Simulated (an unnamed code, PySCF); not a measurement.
A molecule has these computed properties:

* **dipole moment (M06-2X/def2-TZVPD, PySCF; gas phase, geometry B3LYP-D3(BJ)/def2-TZVP)**: 1.53 D
* **atomisation energy De (CCSD(T)/CBS(def2-TZVPPD,def2-QZVPPD), the unnamed code; geometry B3LYP-D3(BJ)/def2-TZVP (unnamed code). Frozen core, no spin-orbit coupling)**: 1364.8 kJ/mol
* **mean static polarisability (M06-2X/def2-TZVPD, PySCF; gas phase, geometry B3LYP-D3(BJ)/def2-TZVP)**: 49.9 bohr³
* **orbital gap (M06-2X/def2-TZVPD, PySCF; gas phase, geometry B3LYP-D3(BJ)/def2-TZVP)**: 9.70 eV
* **dipole moment (r2SCAN/def2-TZVPD, PySCF; gas phase, geometry B3LYP-D3(BJ)/def2-TZVP)**: 1.34 D
* **mean static polarisability (r2SCAN/def2-TZVPD, PySCF; gas phase, geometry B3LYP-D3(BJ)/def2-TZVP)**: 50.5 bohr³
* **highest occupied level (M06-2X/def2-TZVPD, PySCF; gas phase, geometry B3LYP-D3(BJ)/def2-TZVP)**: -9.65 eV
* **highest occupied level (r2SCAN/def2-TZVPD, PySCF; gas phase, geometry B3LYP-D3(BJ)/def2-TZVP)**: -7.54 eV
* **vertical ionisation energy (to the doublet) (CCSD(T)/CBS(def2-TZVPPD,def2-QZVPPD), the unnamed code; geometry B3LYP-D3(BJ)/def2-TZVP (unnamed code). Frozen core, no spin-orbit coupling)**: 11.13 eV

To which candidate do these values belong?
A) H3Si2 (SMILES [Si][SiH3], multiplicity 2)
B) Br2In+ (SMILES [Br][In+][Br])
C) H3BrSi (SMILES [SiH3]Br)
D) HFSi (SMILES F[SiH], multiplicity 2)

C, H3BrSi (SMILES [SiH3]Br). The others differ: Br2In+ (SMILES [Br][In+][Br]) has highest occupied level -13.18 eV (r2SCAN/def2-TZVPD, PySCF; gas phase, geometry B3LYP-D3(BJ)/def2-SVP) and mean static polarisability 72.9 bohr³ (r2SCAN/def2-TZVPD, PySCF; gas phase, geometry B3LYP-D3(BJ)/def2-SVP); HFSi (SMILES F[SiH], multiplicity 2) has mean static polarisability 19.7 bohr³ (M06-2X/def2-TZVPD, PySCF; gas phase, geometry r2SCAN-D4/def2-TZVPD) and mean static polarisability 20.7 bohr³ (r2SCAN/def2-TZVPD, PySCF; gas phase, geometry TPSSh-D3(BJ)/def2-TZVPD); H3Si2 (SMILES [Si][SiH3], multiplicity 2) has dipole moment 0.21 D (r2SCAN/def2-TZVPD, PySCF) and mean static polarisability 70.6 bohr³ (r2SCAN/def2-TZVPD, PySCF).
